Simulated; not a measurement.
Input file for the program:

Input:
```yaml
crystal:
  lattice:
    - [0.0, 3.0852396156, 3.0852396156]
    - [3.0852396156, 0.0, 3.0852396156]
    - [3.0852396156, 3.0852396156, 0.0]
  atoms:
    - { symbol: Se, position: [0.0, 0.0, 0.0] }
    - { symbol: Pb, position: [0.5, 0.5, 0.5] }
kpoints:
  mp_grid: { grid: [6, 6, 6] }
  band_path:
    path:
      - [[0.0, 0.0, 0.0], [0.5, 0.0, 0.5], [0.625, 0.25, 0.625]]  # Γ-X-U
      - [[0.375, 0.375, 0.75], [0.0, 0.0, 0.0], [0.5, 0.5, 0.5], [0.5, 0.25, 0.75], [0.5, 0.0, 0.5]]  # K-Γ-L-W-X
    npoints: 5
hamiltonian:
  xc: hse06
  pseudopotentials: { kind: paw }
scf:
  n_extra_bands: 8
  occupations: { method: fixed }
checkpoint: { write: static.run }
output:
  forces: true
  stress: true
  eigenvalues: true
  dos:
    e_range: [-15.0, 12.0]
    de: 0.05
    projected: { site_lists: { cell: [Pb, Se] } }
```

Output (shortened):

```
WARN output.stress: scf.convergence.dr2_threshold = 1e-7 eV (the SCF's general default) is looser than the 2e-10 eV advised for a printed stress (1e-10 eV for …
WARN output.stress: scf.exx.energy_threshold = 1e-6 eV is looser than the 2e-8 eV advised for a stress under a hybrid functional (1e-8 eV for each atom of the …
Pseudopotential: Se, paw, valence charge 16
Pseudopotential: Pb, paw, valence charge 14
Functional definition: HSE06
davidson cushion auto → on  (no smearing: the cushion is to keep the highest requested band from converging to the state above it …
Crystal: 2 atoms, lattice volume = 58.735 Å³
Basis set: ecut = 420 eV, 1139 PW (Γ), exchange–correlation on 60×60×60 points (8 copies of the dense FFT grid, shifted against one another)
Bands: 23, of which v1, the nominal top of the filled ones, is band 15 counted from 1 (14 counted from 0)
Symmetry: 48 space group operations
Space group: Fm-3m (ITA 225), of the structure as read, at distance tolerance 3.9e-5 Å
k-points: 16 of 216
SCF iter   1: F=—  HF=-17376.621657 eV  |F-HF|=—  |Δ(HF+E_count)|=         —  Δρ=7.56e-4  dr2=2.64e-4  ethr=1.77e-3  ⟨swp⟩=11.0  Hψ=1863  notcnv=0
preconditioner: auto → none
SCF iter   2: F=—  HF=-17376.621765 eV  |F-HF|=—  |Δ(HF+E_count)|=   1.08e-4  Δρ=2.87e-4  dr2=5.97e-5  ethr=8.80e-7  ⟨swp⟩=5.2  Hψ=1451  notcnv=0  defer=1
iter 3 solved again at ethr=1.80e-8 eV; its pass at ethr=1.99e-7 eV (dr2=5.40e-6 eV) is discarded
SCF iter   3: F=-17376.621790 eV  HF=-17376.621781 eV  |F-HF|=8.56e-6  |Δ(HF+E_count)|=   1.67e-5  Δρ=1.27e-4  dr2=5.44e-6  ethr=1.80e-8  ⟨swp⟩=2.4  Hψ=1810  notcnv=0
SCF 1 stopped early in 3 iterations: F = -17376.621790 eV  dr2 = 5.44e-6
Crystal: 2 atoms, lattice volume = 58.735 Å³
Exchange kernel: α = 0.2500, screened, ω = 0.2079 Å⁻¹, Wigner–Seitz truncation, v(0) = 1046.8568 eV·Å³, q-mesh 6×6×6, nearest image of the exchange supercell L …
Frozen-core exchange: fock
SCF iter   1: F=—  HF=-17381.749139 eV  |F-HF|=—  |Δ(HF+E_count)|=         —  Δρ=5.52e-3  dr2=1.77e-2  ethr=1.81e-7  ⟨swp⟩=7.8  Hψ=2152  notcnv=0
preconditioner: auto → none
SCF iter   2: F=—  HF=-17381.739915 eV  |F-HF|=—  |Δ(HF+E_count)|=   9.22e-3  Δρ=2.41e-3  dr2=3.73e-3  ethr=1.81e-7  ⟨swp⟩=4.9  Hψ=1602  notcnv=0
SCF iter   3: F=—  HF=-17381.739402 eV  |F-HF|=—  |Δ(HF+E_count)|=   5.13e-4  Δρ=7.51e-4  dr2=9.98e-4  ethr=1.81e-7  ⟨swp⟩=4.1  Hψ=1331  notcnv=0
SCF iter   4: F=—  HF=-17381.745641 eV  |F-HF|=—  |Δ(HF+E_count)|=   6.24e-3  Δρ=7.54e-4  dr2=3.38e-4  ethr=1.81e-7  ⟨swp⟩=4.1  Hψ=1523  notcnv=0
SCF iter   5: F=—  HF=-17381.745528 eV  |F-HF|=—  |Δ(HF+E_count)|=   1.12e-4  Δρ=1.12e-4  dr2=1.28e-5  ethr=1.81e-7  ⟨swp⟩=3.4  Hψ=1188  notcnv=0
SCF iter   6: F=-17381.745598 eV  HF=-17381.745599 eV  |F-HF|=1.17e-6  |Δ(HF+E_count)|=   7.05e-5  Δρ=7.05e-5  dr2=2.97e-6  ethr=1.41e-8  ⟨swp⟩=4.0  Hψ=1258  notcnv=0
SCF 2 stopped early in 6 iterations: F = -17381.745598 eV  dr2 = 2.97e-6
hybrid outer 1: dexx = +6.933e-3 eV, tail = 4.92e-5 eV
Crystal: 2 atoms, lattice volume = 58.735 Å³
Exchange kernel: α = 0.2500, screened, ω = 0.2079 Å⁻¹, Wigner–Seitz truncation, v(0) = 1046.8568 eV·Å³, q-mesh 6×6×6, nearest image of the exchange supercell L …
Frozen-core exchange: fock
SCF iter   1: F=—  HF=-17381.745639 eV  |F-HF|=—  |Δ(HF+E_count)|=         —  Δρ=4.71e-5  dr2=7.73e-7  ethr=8.20e-7  ⟨swp⟩=2.0  Hψ=816  notcnv=0
preconditioner: auto → none
SCF iter   2: F=—  HF=-17381.745639 eV  |F-HF|=—  |Δ(HF+E_count)|=   1.77e-7  Δρ=2.28e-5  dr2=1.86e-7  ethr=2.31e-9  ⟨swp⟩=4.2  Hψ=1427  notcnv=0
SCF iter   3: F=—  HF=-17381.745639 eV  |F-HF|=—  |Δ(HF+E_count)|=   5.21e-9  Δρ=8.02e-6  dr2=7.71e-8  ethr=3.50e-10  ⟨swp⟩=2.4  Hψ=825  notcnv=0
SCF iter   4: F=—  HF=-17381.745639 eV  |F-HF|=—  |Δ(HF+E_count)|=   3.35e-7  Δρ=7.49e-6  dr2=4.07e-8  ethr=4.19e-11  ⟨swp⟩=4.4  Hψ=1412  notcnv=0
SCF iter   5: F=-17381.745639 eV  HF=-17381.745639 eV  |F-HF|=5.71e-10  |Δ(HF+E_count)|=   1.32e-8  Δρ=8.71e-7  dr2=9.74e-10  ethr=4.19e-11  ⟨swp⟩=3.1  Hψ=1069  notcnv=0
SCF 3 converged in 5 iterations: F = -17381.745639 eV  dr2 = 9.74e-10
  Residual-converged pass: ⟨swp⟩=2.6  Hψ=635  notcnv=0  max |occ|·‖R‖ = 2.2e-6 eV (tolerance 2.4e-6 eV)  dr2=9.71e-10  dr2_onsite=3.47e-10  max |Δocc| = 0.0e0
hybrid outer 2: dexx = +3.553e-7 eV, tail = 1.30e-8 eV, Δε = 2.18e-3 eV (about 6.40e-5 eV left of the loop's levels)
the search or the solves at the SCF's close seem to have found levels that the self-consistency loop had missed (the run counts 1) …
NSCF: frozen V_eff on 32 k-points
hybrid SCF converged: 2 outer / 11 inner (+3 warm-up), last move |dexx| = 3.55e-7 eV, tail = 1.30e-8 eV
Stability not checked (fock_operator)
Free energy (F): -17381.745639 eV
Frozen-core exchange: fock
Harris-Foulkes:  -17381.745639 eV  (|F-HF|=5.71e-10)
Internal energy: -17381.745639 eV  (E = F + TS)
E sigma→0 (E₀):  -17381.745639 eV
Fermi energy:    8.351230 eV
--- Per-component energies (eV) ---
  E_band       = -505.507079
  E_kinetic    = 404.086937
  E_local      = -3566.109167  (includes V_loc(G=0)·N_el)
  E_nonlocal   = -246.502006
  E_hartree    = 1659.736868
  E_xc         = -259.756681
  E_vxc        = -184.766586  (∫ρ·V_xc dr)
  E_exx        = -99.512036  (= α·E_x^exact, valence–valence)
  E_paw        = -12285.245217  (= ΣΔE_a)
  E_vpaw       = -32.666825  (= ΣTr[D̂ρ^β])
  E_aug_tail   = -0.000569  (compensation charges beyond the density's cutoff)
  E_ewald      = -2987.703702
  E_core_change = -0.740068  (= ΣΔE_core)
  E_smearing   =  0.000000  (= −TS)
  E_closure    = 0.000000  (closes the sum)
  Σ components = -17381.745639   (vs F -17381.745639, Δ=0.00e0)
  [band-id]    e_kinetic+e_local+e_nonlocal+2·e_hartree+e_vxc+2·e_exx+e_vpaw+e_augmentation_tail = -505.508551   (vs E_band -505.507079, Δ=-1.47e-3)
--- Forces (eV/Å), atoms counted from 1 ---
  atom   1  Se     0.00000000     0.00000000     0.00000000
  atom   2  Pb     0.00000000     0.00000000     0.00000000
  max |Σ_I F_I| component: 0.0 eV/Å
--- Stress (GPa, compression-positive) ---
       -0.005620       0.000000       0.000000
        0.000000      -0.005620       0.000000
        0.000000       0.000000      -0.005620
  P = ⅓ Tr σ = -0.0056 GPa (-0.056 kbar)
--- Band table (eV; the first three rows and the last of 16) ---
  k-point 0: bands = ["-42.6636", "-42.6636", "-42.6602", "-42.6602", "-42.6602", "-10.2525", "-10.2525", "-10.2453", "-10.2453", "-10.2453", "-6.4456", "1.6847", "6.2820", "6.2820", "6.2820", "13.7824", "13.7824", "13.7824", "15.5659", "15.5659", "15.5659", …
  k-point 1: bands = ["-42.6636", "-42.6636", "-42.6602", "-42.6602", "-42.6602", "-10.2582", "-10.2582", "-10.2445", "-10.2387", "-10.2387", "-6.2257", "0.9325", "6.3580", "6.3580", "6.8183", "12.0817", "12.6457", "12.6457", "15.3575", "16.1734", "16.1734", …
  k-point 2: bands = ["-42.6636", "-42.6636", "-42.6602", "-42.6602", "-42.6602", "-10.2710", "-10.2710", "-10.2434", "-10.2241", "-10.2241", "-5.6834", "-0.4128", "6.5569", "6.5569", "7.7032", "10.1597", "11.1790", "11.1790", "16.1541", "17.6993", "17.6993", …
  k-point 15: bands = ["-42.6636", "-42.6636", "-42.6602", "-42.6601", "-42.6601", "-10.3496", "-10.2492", "-10.2481", "-10.2198", "-10.2050", "-4.9191", "-0.0579", "3.3557", "4.2694", "6.5916", "11.8794", "13.3733", "14.5917", "15.6660", "18.4146", …
```

Cost: roughly 5 core-minutes on shared cores.

The cell was relaxed with HSE06 under the symmetry of its start. Scalar-relativistic: spin–orbit coupling is off unless named, which matters more the heavier the elements.

Potentials: the later of the program's two PAW sets.

The program is a plane-wave DFT code.
